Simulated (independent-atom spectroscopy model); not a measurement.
X-ray reflectivity of BN / MgO

Model calculation of the specular X-ray reflectivity by Parratt recursion with Névot-Croce roughness and Henke factors; no beam divergence or background; θ is the grazing angle of incidence, not 2θ. Photon energy 8047.8 eV; layers from the top.

```csv
layer,density (g/cm³),thickness (nm),roughness of its top (nm)
BN,1.98,44.3,0.4
MgO,3.58,substrate,0.63
```

(θ (°), log₁₀ R): (0.070, 0.00), (0.090, 0.00), (0.110, 0.00), (0.130, 0.00), (0.150, 0.00), (0.170, 0.00), (0.190, 0.00), (0.210, -0.02), (0.230, -0.02), (0.250, -0.04), (0.270, -0.08), (0.290, -0.61), (0.310, -1.46), (0.330, -1.82), (0.350, -1.35), (0.370, -1.48), (0.390, -2.23), (0.410, -2.84), (0.430, -1.96), (0.450, -1.92), (0.470, -2.34), (0.490, -4.58), (0.510, -2.64), (0.530, -2.30), (0.550, -2.43), (0.570, -3.11), (0.590, -3.88), (0.610, -2.80), (0.630, -2.64), (0.650, -2.89), (0.670, -3.87), (0.690, -3.67), (0.710, -3.02), (0.730, -2.96), (0.750, -3.30), (0.770, -4.63), (0.790, -3.72), (0.810, -3.25), (0.830, -3.25), (0.850, -3.68), (0.870, -5.12), (0.890, -3.83), (0.910, -3.47), (0.930, -3.53), (0.950, -4.03), (0.970, -5.13), (0.990, -3.97), (1.010, -3.68), (1.030, -3.78), (1.050, -4.34)

The reflectivity stays below one half from 0.29° on. Away from its ends the grid shows 8 minima deeper than 0.02 in log₁₀ R, and log₁₀ R is -4.3 at 1.05°.
